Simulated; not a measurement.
From formation energies to a reaction energy: La2ZrO3

Method: DFT PBE, scalar-relativistic, plane waves, PAW. Settings: cutoff 420 eV, Γ-centred meshes spaced at most about 0.3 Å⁻¹, and about 0.25 Å⁻¹ or finer for metals (2π included), Gaussian smearing. No spin polarisation.

The zero of energy is the elements' standard structures at the same level (O₂ as a molecule); no fitted shifts are applied.

Temperature and zero-point effects are left out.

A trial structure of La2ZrO3 (reached from: Hf2Sb3Pd type (P-4m2); relaxed: space group P-4m2 (No. 115), a = 3.325 Å, c = 9.737 Å) has a formation energy of -2.382 eV/atom. At its composition the lowest mixture among the elements and 10 reference phases computed alike (others may be missing) consists of these:

```
       phase   source  ΔE_f (eV/atom)
  Zr (solid)  element          -0.001
La2O3 (Ia-3)      COD          -3.419
```

The lowest database cell of Zr (-0.001) lies slightly below the reference, hence the non-zero entry.

**Question.** Write the balanced decomposition and find its energy per atom, per formula unit and per mole of formula units.

**Answer.** Balancing La, Zr and O gives La2ZrO3 → Zr + La2O3. The left side holds 6 atoms, and the products take 1/6 (Zr) and 5/6 (La2O3) of them. The mixture therefore lies at 1/6 × (-0.001) + 5/6 × (-3.419) = -2.849 eV/atom. The reaction energy is -2.849 − (-2.382) = -0.467 eV/atom. Times 6 atoms that is -2.802 eV per La2ZrO3, and times 96.485 it is -270 kJ per mole of La2ZrO3. Decomposition is downhill, so the trial structure is unstable against this mixture.
